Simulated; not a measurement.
Input:

Input:
```yaml
crystal:
  lattice:
    - [1.7731179071, -6.7825882628, 0.0]
    - [1.7731179071, 6.7825882628, 0.0]
    - [0.0, 0.0, 3.5794092931]
  atoms:
    - { symbol: Ti, position: [0.8968531666, 0.1031468335, 0.75] }
    - { symbol: Ti, position: [0.1031468334, 0.8968531666, 0.25] }
    - { symbol: Si, position: [0.5591802301, 0.4408197699, 0.75] }
    - { symbol: Si, position: [0.4408197699, 0.5591802301, 0.25] }
    - { symbol: Si, position: [0.2497168894, 0.7502831106, 0.75] }
    - { symbol: Si, position: [0.7502831106, 0.2497168894, 0.25] }
kpoints:
  mp_grid: { grid: [12, 12, 11] }
  band_path:
    path:
      - [[0.0, 0.0, 0.0], [-0.5, 0.5, 0.0], [-0.2670853678, 0.7329146322, 0.0]]  # Γ-Y-C_0
      - [[0.2670853678, 0.2670853678, 0.0], [0.0, 0.0, 0.0], [0.0, 0.0, 0.5], [0.2670853678, 0.2670853678, 0.5]]  # Σ_0-Γ-Z-A_0
      - [[-0.2670853678, 0.7329146322, 0.5], [-0.5, 0.5, 0.5], [-0.5, 0.5, 0.0]]  # E_0-T-Y
      - [[0.0, 0.0, 0.0], [0.0, 0.5, 0.0], [0.0, 0.5, 0.5], [0.0, 0.0, 0.5], [-0.5, 0.5, 0.5]]  # Γ-S-R-Z-T
    npoints: 10
basis: { xc_grid: 2 }
hamiltonian:
  xc: pbe
  pseudopotentials: { kind: paw }
scf:
  n_extra_bands: 12
  convergence: { dr2_threshold: 0.0000000001 }
  occupations: { method: gaussian, width: 0.05 }
checkpoint: { write: metal.run }
output:
  forces: true
  stress: true
  eigenvalues: true
  cutoff_correction: 700 eV
  dos:
    e_range: [-15.0, 12.0]
    de: 0.05
    nscf_kmesh: { grid: [18, 18, 17] }
    projected: { site_lists: { cell: [Si, Ti] } }
```

Output (shortened):

```
Pseudopotential: Ti, paw, valence charge 12
Pseudopotential: Si, paw, valence charge 4
Functional definition: PBE
Crystal: 6 atoms, lattice volume = 86.094 Å³
Basis set: ecut = 420 eV, 1685 PW (Γ), exchange–correlation on 96×96×48 points (8 copies of the dense FFT grid, shifted against one another)
Bands: 32, of which v1, the nominal top of the filled ones, is band 20 counted from 1 (19 counted from 0)
Symmetry: 8 space group operations
Space group: Cmcm (ITA 63), of the structure as read, at distance tolerance 4.4e-5 Å
k-points: 258 of 1584
SCF iter   1: F=—  HF=-7545.971990 eV  |F-HF|=—  |Δ(HF+E_count)|=         —  Δρ=5.84e-3  dr2=4.64e-2  ethr=1.77e-3  ⟨swp⟩=5.4  Hψ=38281  notcnv=0  defer=93
preconditioner: auto → Kerker (q_TF=auto, 2.401 Å⁻¹)
SCF iter   2: F=—  HF=-7545.967932 eV  |F-HF|=—  |Δ(HF+E_count)|=   4.06e-3  Δρ=3.00e-3  dr2=1.47e-2  ethr=1.16e-4  ⟨swp⟩=1.8  Hψ=10917  notcnv=0  defer=555
SCF iter   3: F=—  HF=-7545.966309 eV  |F-HF|=—  |Δ(HF+E_count)|=   1.62e-3  Δρ=3.04e-4  dr2=2.92e-4  ethr=3.68e-5  ⟨swp⟩=2.0  Hψ=8041  notcnv=0  defer=555
SCF iter   4: F=—  HF=-7545.966271 eV  |F-HF|=—  |Δ(HF+E_count)|=   3.78e-5  Δρ=9.04e-5  dr2=1.55e-5  ethr=7.29e-7  ⟨swp⟩=2.1  Hψ=8631  notcnv=0  defer=555
SCF iter   5: F=—  HF=-7545.966376 eV  |F-HF|=—  |Δ(HF+E_count)|=   1.05e-4  Δρ=1.82e-5  dr2=6.47e-7  ethr=3.87e-8  ⟨swp⟩=2.1  Hψ=9172  notcnv=0  defer=555
SCF iter   6: F=—  HF=-7545.966376 eV  |F-HF|=—  |Δ(HF+E_count)|=   6.46e-8  Δρ=4.68e-6  dr2=2.36e-8  ethr=1.62e-9  ⟨swp⟩=2.2  Hψ=9264  notcnv=0  defer=565
SCF iter   7: F=—  HF=-7545.966376 eV  |F-HF|=—  |Δ(HF+E_count)|=   2.31e-9  Δρ=8.78e-7  dr2=6.87e-10  ethr=5.89e-11  ⟨swp⟩=2.4  Hψ=10480  notcnv=0  defer=565
SCF iter   8: F=-7545.966376 eV  HF=-7545.966376 eV  |F-HF|=1.55e-11  |Δ(HF+E_count)|=  1.82e-11  Δρ=2.21e-7  dr2=3.31e-11  ethr=1.00e-12  ⟨swp⟩=8.5  Hψ=35509  notcnv=0
SCF 1 converged in 8 iterations: F = -7545.966376 eV  dr2 = 3.31e-11
NSCF: frozen V_eff on 114 k-points
NSCF: frozen V_eff on 819 k-points
SCF converged after 8 iterations
Free energy (F): -7545.966376 eV
Harris-Foulkes:  -7545.966376 eV  (|F-HF|=1.55e-11)
Internal energy: -7545.964156 eV  (E = F + TS)
E sigma→0 (E₀):  -7545.965266 eV
Entropy (-TS):   -0.002220 eV (-0.370 meV/atom)
Estimated correction to a cutoff of 700 eV: -0.004292 eV
Fermi energy:    12.790091 eV
--- Per-component energies (eV) ---
  E_band       = -230.233838
  E_kinetic    = 718.889507
  E_local      = -2080.651577  (includes V_loc(G=0)·N_el)
  E_nonlocal   = 118.422361
  E_hartree    = 903.272777
  E_xc         = -422.747520
  E_vxc        = -440.546935  (∫ρ·V_xc dr)
  E_paw        = -4146.861882  (= ΣΔE_a)
  E_vpaw       = -352.893113  (= ΣTr[D̂ρ^β])
  E_aug_tail   = 0.000284  (compensation charges beyond the density's cutoff)
  E_ewald      = -2636.288107
  E_smearing   = -0.002220  (= −TS)
  E_closure    = 0.000000  (closes the sum)
  Σ components = -7545.966376   (vs F -7545.966376, Δ=0.00e0)
  [band-id]    e_kinetic+e_local+e_nonlocal+2·e_hartree+e_vxc+e_vpaw+e_augmentation_tail = -230.233919   (vs E_band -230.233838, Δ=-8.03e-5)
--- Forces (eV/Å), atoms counted from 1 ---
  atom   1  Ti     0.00000000     0.00025208     0.00000000
  atom   2  Ti     0.00000000    -0.00025208     0.00000000
  atom   3  Si     0.00000000    -0.00424982     0.00000000
  atom   4  Si     0.00000000     0.00424982     0.00000000
  atom   5  Si     0.00000000     0.00240927     0.00000000
  atom   6  Si     0.00000000    -0.00240927     0.00000000
  max |Σ_I F_I| component: 4.34e-19 eV/Å
--- Stress (GPa, compression-positive) ---
        0.000331       0.000000       0.000000
        0.000000      -0.009815       0.000000
        0.000000       0.000000       0.002417
  P = ⅓ Tr σ = -0.0024 GPa (-0.024 kbar)
--- Band table (eV; the first three rows and the last of 258) ---
  k-point 0: bands = ["-44.0376", "-44.0288", "-20.3893", "-20.3537", "-20.3435", "-20.3414", "-20.3183", "-20.3056", "-0.2210", "2.0025", "4.2666", "9.4046", "9.7140", "9.8771", "10.2729", "10.2778", "10.6632", "10.7197", "10.7533", "13.2472", "13.4779", …
  k-point 1: bands = ["-44.0371", "-44.0287", "-20.3881", "-20.3530", "-20.3492", "-20.3413", "-20.3227", "-20.3053", "-0.1238", "2.0849", "4.3543", "8.3798", "9.3560", "9.9319", "10.2568", "10.6419", "10.6874", "10.7427", "11.0561", "13.0388", "13.3388", …
  k-point 2: bands = ["-44.0359", "-44.0285", "-20.3856", "-20.3635", "-20.3511", "-20.3408", "-20.3332", "-20.3059", "0.1660", "2.3313", "4.5925", "7.0810", "8.2556", "10.0611", "10.0833", "10.7046", "10.7871", "10.8801", "11.7565", "12.6426", "13.0907", …
  k-point 257: bands = ["-44.0304", "-44.0292", "-20.4051", "-20.4042", "-20.3432", "-20.3413", "-20.3301", "-20.3223", "2.5245", "3.0881", "3.5274", "4.0611", "8.8632", "9.1557", "9.5931", "9.7714", "10.6798", "10.8658", "11.6168", "12.2337", "12.9779", …
```

Cost: very roughly 2.9 core-minutes on shared cores.

Symmetry was held in the PBE relaxation. No spin polarisation was allowed.

Potentials: the later of the program's two PAW sets.

The program is a plane-wave DFT code.
